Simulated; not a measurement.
Input:

Input:
```yaml
crystal:
  lattice:
    - [0.0, 2.4980247117, 2.4980247117]
    - [2.4980247117, 0.0, 2.4980247117]
    - [2.4980247117, 2.4980247117, 0.0]
  atoms:
    - { symbol: Pb, position: [0.0, 0.0, 0.0] }
kpoints:
  mp_grid: { grid: [14, 14, 14] }
  band_path:
    path:
      - [[0.0, 0.0, 0.0], [0.5, 0.0, 0.5], [0.625, 0.25, 0.625]]  # Γ-X-U
      - [[0.375, 0.375, 0.75], [0.0, 0.0, 0.0], [0.5, 0.5, 0.5], [0.5, 0.25, 0.75], [0.5, 0.0, 0.5]]  # K-Γ-L-W-X
    npoints: 18
hamiltonian:
  xc: r2scan
  pseudopotentials: { paw: { folder: ./paw }, kind: paw }
scf:
  n_extra_bands: 8
  convergence: { dr2_threshold: 0.0000000001 }
  occupations: { method: gaussian, width: 0.1 }
checkpoint: { write: metal.run }
output:
  forces: true
  stress: true
  eigenvalues: true
  cutoff_correction: 700 eV
  dos:
    e_range: [-15.0, 12.0]
    de: 0.05
    nscf_kmesh: { grid: [21, 21, 21] }
    projected: { site_lists: { cell: [Pb] } }
```

Output (shortened):

```
Pseudopotential: Pb, paw, valence charge 14
Functional definition: r2SCAN
Crystal: 1 atoms, lattice volume = 31.176 Å³
Basis set: ecut = 500 eV, 749 PW (Γ), exchange–correlation on 108×108×108 points (64 copies of the dense FFT grid, shifted against one another)
Bands: 15, of which v1, the nominal top of the filled ones, is band 7 counted from 1 (6 counted from 0)
Symmetry: 48 space group operations
Space group: Fm-3m (ITA 225), of the structure as read, at distance tolerance 3.1e-5 Å
k-points: 104 of 2744
iter 1 solved again at ethr=9.30e-5 eV; its pass at ethr=3.10e-3 eV (dr2=1.30e-2 eV) is discarded
SCF iter   1: F=—  HF=-11922.914113 eV  |F-HF|=—  |Δ(HF+E_count)|=         —  Δρ=6.80e-3  dr2=1.37e-2  dr2_τ=3.14e-4  ethr=9.30e-5  ⟨swp⟩=2.0  Hψ=12965  notcnv=0
preconditioner: auto → none
SCF iter   2: F=—  HF=-11922.914122 eV  |F-HF|=—  |Δ(HF+E_count)|=   8.87e-6  Δρ=4.52e-3  dr2=6.40e-3  dr2_τ=9.28e-5  ethr=9.30e-5  ⟨swp⟩=1.1  Hψ=1571  notcnv=0
SCF iter   3: F=—  HF=-11922.917251 eV  |F-HF|=—  |Δ(HF+E_count)|=   3.13e-3  Δρ=7.40e-4  dr2=1.56e-4  dr2_τ=2.42e-6  ethr=4.57e-5  ⟨swp⟩=3.0  Hψ=3055  notcnv=0
SCF iter   4: F=—  HF=-11922.917559 eV  |F-HF|=—  |Δ(HF+E_count)|=   3.07e-4  Δρ=1.03e-4  dr2=1.33e-6  dr2_τ=1.56e-7  ethr=1.11e-6  ⟨swp⟩=2.1  Hψ=2255  notcnv=0
SCF iter   5: F=—  HF=-11922.917557 eV  |F-HF|=—  |Δ(HF+E_count)|=   1.33e-6  Δρ=2.58e-5  dr2=2.43e-7  dr2_τ=2.59e-9  ethr=9.54e-9  ⟨swp⟩=2.0  Hψ=2285  notcnv=0
SCF iter   6: F=—  HF=-11922.917557 eV  |F-HF|=—  |Δ(HF+E_count)|=   3.73e-8  Δρ=1.27e-5  dr2=2.61e-8  dr2_τ=8.28e-10  ethr=1.74e-9  ⟨swp⟩=2.0  Hψ=2289  notcnv=0
SCF iter   7: F=—  HF=-11922.917557 eV  |F-HF|=—  |Δ(HF+E_count)|=   1.21e-8  Δρ=8.18e-7  dr2=2.87e-10  dr2_τ=8.55e-12  ethr=1.86e-10  ⟨swp⟩=3.0  Hψ=2288  notcnv=0
SCF iter   8: F=-11922.917557 eV  HF=-11922.917557 eV  |F-HF|=0.00e0  |Δ(HF+E_count)|=  2.31e-10  Δρ=2.24e-7  dr2=1.01e-11  dr2_τ=1.63e-13  ethr=1.00e-12  ⟨swp⟩=6.5  Hψ=6706  notcnv=0
SCF 1 converged in 8 iterations: F = -11922.917557 eV  dr2 = 1.01e-11
NSCF: frozen V_eff on 110 k-points
NSCF: frozen V_eff on 286 k-points
SCF converged after 8 iterations
Free energy (F): -11922.917557 eV
Harris-Foulkes:  -11922.917557 eV  (|F-HF|=0.00e0)
Internal energy: -11922.915137 eV  (E = F + TS)
E sigma→0 (E₀):  -11922.916347 eV
Entropy (-TS):   -0.002420 eV (-2.420 meV/atom)
Estimated correction to a cutoff of 700 eV: -0.000422 eV
Fermi energy:    10.719434 eV
--- Per-component energies (eV) ---
  E_band       = -48.009462
  E_kinetic    = 292.586964
  E_local      = -998.236326  (includes V_loc(G=0)·N_el)
  E_nonlocal   = 305.759839
  E_hartree    = 384.753656
  E_xc         = -193.230774
  E_vxc        = -151.165274  (∫ρ·V_xc dr)
  E_paw        = -10420.490958  (= ΣΔE_a)
  E_vpaw       = -277.483054  (= ΣTr[D̂ρ^β])
  E_aug_tail   = -0.000010  (compensation charges beyond the density's cutoff)
  E_vtau       = 11.021100  (kinetic-family band-sum trace: ∫τ·v_τ [+ j·A + Jᵃ·Aᵃ] dr)
  E_ewald      = -1295.022831
  E_core_change = 0.965302  (= ΣΔE_core)
  E_smearing   = -0.002420  (= −TS)
  E_closure    = 0.000000  (closes the sum)
  Σ components = -11922.917557   (vs F -11922.917557, Δ=0.00e0)
  [band-id]    e_kinetic+e_local+e_nonlocal+2·e_hartree+e_vxc+e_vpaw+e_augmentation_tail+e_vtau = -48.009450   (vs E_band -48.009462, Δ=1.29e-5)
--- Forces (eV/Å), atoms counted from 1 ---
  atom   1  Pb     0.00000000     0.00000000     0.00000000
  max |Σ_I F_I| component: 0.0 eV/Å
--- Stress (GPa, compression-positive) ---
       -0.002651       0.000000       0.000000
        0.000000      -0.002651       0.000000
        0.000000       0.000000      -0.002651
  P = ⅓ Tr σ = -0.0027 GPa (-0.027 kbar)
--- Band table (eV; the first three rows and the last of 104) ---
  k-point 0: bands = ["-7.0584", "-7.0584", "-7.0584", "-6.9236", "-6.9236", "-1.4182", "18.1945", "18.1945", "18.1945", "21.0222", "22.6122", "23.5801", "23.5801", "23.5801", "26.0207"]
  k-point 1: bands = ["-7.0585", "-7.0511", "-7.0511", "-6.9240", "-6.9240", "-1.3178", "17.0209", "18.0682", "18.0682", "20.7491", "23.1231", "23.8030", "23.8030", "24.8380", "25.4662"]
  k-point 2: bands = ["-7.0595", "-7.0346", "-7.0346", "-6.9212", "-6.9212", "-1.0166", "14.8328", "17.7472", "17.7472", "20.4257", "23.9970", "24.3050", "24.3050", "24.3929", "24.9241"]
  k-point 103: bands = ["-7.0496", "-7.0492", "-6.9467", "-6.8711", "-6.7555", "3.7677", "8.7897", "9.8247", "11.1318", "21.3558", "22.1955", "24.4987", "24.7170", "31.6651", "32.3238"]
```

Cost: roughly 18 core-seconds on shared cores.

The r²SCAN relaxation kept the symmetry of its start. Spin–orbit coupling is left out wherever it is not named.

Potentials: the earlier of the program's two PAW sets. The files were generated under PBE; for other functionals the program regenerates the frozen cores, and for LDA and PBEsol the local potential too.

The program is a plane-wave DFT code.
